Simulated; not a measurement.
Computed properties of GaPt

GaPt:
```cif
data_Ga4Pt4
_chemical_formula_sum 'Ga4 Pt4'
_space_group_name_H-M_alt 'P 1'
_space_group_IT_number 1
_cell_length_a 4.90249
_cell_length_b 4.90249
_cell_length_c 4.90249
_cell_angle_alpha 90.000
_cell_angle_beta 90.000
_cell_angle_gamma 90.000
loop_
_space_group_symop_operation_xyz
  'x, y, z'
loop_
_atom_site_label
_atom_site_type_symbol
_atom_site_fract_x
_atom_site_fract_y
_atom_site_fract_z
_atom_site_occupancy
Ga1 Ga 0.09320 0.09320 0.09320 1
Ga2 Ga 0.40680 0.90680 0.59320 1
Ga3 Ga 0.59320 0.40680 0.90680 1
Ga4 Ga 0.90680 0.59320 0.40680 1
Pt1 Pt 0.39805 0.39805 0.39805 1
Pt2 Pt 0.10195 0.60195 0.89805 1
Pt3 Pt 0.89805 0.10195 0.60195 1
Pt4 Pt 0.60195 0.89805 0.10195 1
```

Space group P2_13 (No. 198); conventional cell a = b = c = 4.9025 Å, α = β = γ = 90.00°.

Method: PBEsol in a plane-wave PAW code. Structure relaxed to zero pressure with the same functional. Other levels are named where they apply.

Cell and energy:

```
Quantity                                                             Value
-----------------------------------------------------  -------------------
Volume per atom                                                   14.73 Å³
Density                                                        14.93 g/cm³
Formation energy from the elements (no fitted shifts)  -64 kJ/mol of atoms
```

Electronic structure:

```
Item                                                                         Value
------------------------------------  --------------------------------------------
Electronic character                                             metallic (no gap)
Density of states at the Fermi level  0.20 states/eV per atom (mean over ±0.08 eV)
Gap with spin–orbit coupling                                       none (metallic)
```

Mechanics:

```
Quantity                                                                       Value
--------------------------------------------  --------------------------------------
Elastic constants (relaxed ions, GPa)               C11 = 279, C12 = 151, C44 = 61.6
Mechanical stability                          stable (all eigenvalues of C positive)
Hill bulk and shear moduli                                          194 and 62.5 GPa
Young's modulus                                                              169 GPa
Poisson's ratio                                                                 0.35
Debye temperature from the elastic constants                                   280 K
```

Phonons:

```
Quantity                                       Result
-----------------------------  ----------------------
Highest zone-centre frequency                229 cm⁻¹
Zone-centre stability          no imaginary mode at Γ
```

The workflow started from a Materials Project entry (that database holds measured and hypothetical structures alike); the Crystallography Open Database copy checked does not list it. With Ga and Pt taken as one species the cell has the higher symmetry Pa-3, so it may be an ordered model of a mixed-site phase. Whether it is the stable phase at ambient conditions was not checked. The PBEsol relaxation kept the symmetry of its start. No spin polarisation was allowed. As this level gives no gap, shear constants depend on the k-mesh and smearing (Fermi–Dirac, 0.1 eV here). As this level gives no gap, phonon frequencies hold no LO–TO term and depend on the k-mesh and smearing (Fermi–Dirac, 0.1 eV here). The references are the lowest solids computed at this level, not always the standard phases. Scalar-relativistic: spin–orbit coupling is off unless named, which matters more the heavier the elements.

Potentials: the earlier of the program's two PAW sets. The files were generated under PBE; for other functionals the program regenerates the frozen cores, and for LDA and PBEsol the local potential too.
